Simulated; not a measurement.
## HSE06 gap against r²SCAN gap: a fit and a prediction

The table holds r²SCAN gap and HSE06 gap of 9 crystals, one entry left out.

Levels of theory: the r²SCAN gap: r²SCAN, on the r²SCAN cell; the HSE06 gap: HSE06, on the r²SCAN cell.

Runs started from generated or typed cells of the structure named: Si. Whether these are the forms stable at ambient conditions was not checked: Na2CO3 (C2/m, mS24). No claim is made that these are known or stable phases: SiS2 (I-42d, tI12); CdTe (P6₄22, hP6); SiO2 (I-42d, tI12). Over 15 meV/atom above the lowest phase of their formula at hand: CdTe (P6₄22, hP6) (97 meV/atom, r²SCAN). Spin–orbit coupling is left out unless named; in separate runs it moves the gap by CdTe (P6₄22, hP6) −0.10 eV (r²SCAN), CsCl −0.06 eV (r²SCAN), CsI −0.23 eV (r²SCAN), CsBr −0.17 eV (r²SCAN); it moves the gap of RbAu by under 0.05 eV.

```csv
crystal,r²SCAN gap (eV),HSE06 gap (eV)
"SiS2 (I-42d, tI12)",3.54,4.20
"CdTe (P6₄22, hP6)",0.60,0.87
CsCl (CsCl type),5.91,6.53
CsI (CsCl type),4.51,[?]
CsBr (CsCl type),5.19,5.60
"SiO2 (I-42d, tI12)",6.56,7.72
RbAu (CsCl type),0.53,0.30
"Na2CO3 (C2/m, mS24)",4.84,6.01
Si (diamond type),0.77,1.14
```

Question: Use the 8 complete rows to fit a straight line of HSE06 gap on r²SCAN gap, then estimate HSE06 gap for CsI.

Answer: Means: x̄ = 3.493, ȳ = 4.046. Sums of products about the means: Sxx = 44.51, Sxy = 50.76. Slope k = 50.76/44.51 = 1.14; intercept c = 4.046 − (1.14) × 3.493 = 0.064; r² = 0.99. For CsI, x = 4.51, so y = 0.064 + (1.14) × 4.51 = 5.205, or 5.21 eV.

Against the calculation: The calculation gives 4.79 eV, 8 % below the estimate. The fitted rows scatter by 0.32 eV (standard error of the fit), so this miss is up to twice the scatter; the row farthest from the line is Na2CO3 (C2/m, mS24). The usual reason for the trend: both levels see the same bonding; HSE06 opens the gap further in most rows, and by most in SiO2 and Na2CO3. A wide gap alone does not ensure a large opening: in CsI it is smaller than in Si. RbAu is the exception: its HSE06 gap lies below the r²SCAN one. The line is a summary of these rows, no law.

Where several phases of a formula are at hand, those over 0.1 eV/atom above the lowest were not drawn (by r²SCAN where it compared them, else by the largest value; a layered or molecular lowest phase counts only with a dispersion term); other phases could lie lower still. Crystals of Pb, Bi, Tl or Hg, those whose gap spin–orbit coupling moves by over 0.3 eV, and those of Te, I or Sb with no such test at hand were not drawn. The rows are a sample with a lean to familiar crystals, kept because the fitted rows follow a line with r² over 0.75 in the expected sense, which many samples do not; the withheld row is never an end of the range. Limits of the draw: first gap over 0.2 eV; no magnets, V to Ni, Ru, Rh, Os or Ir; no unfamiliar magnets, and cubic perovskites only if shown or known to be stable. As a rule kept out of such tables: 4f compounds, open-shell compounds run without a Hubbard term, cells found unstable in the tests at hand, cells close to a higher symmetry, and runs set to a pressure or over 12 % in volume from the crystal's fullest run.
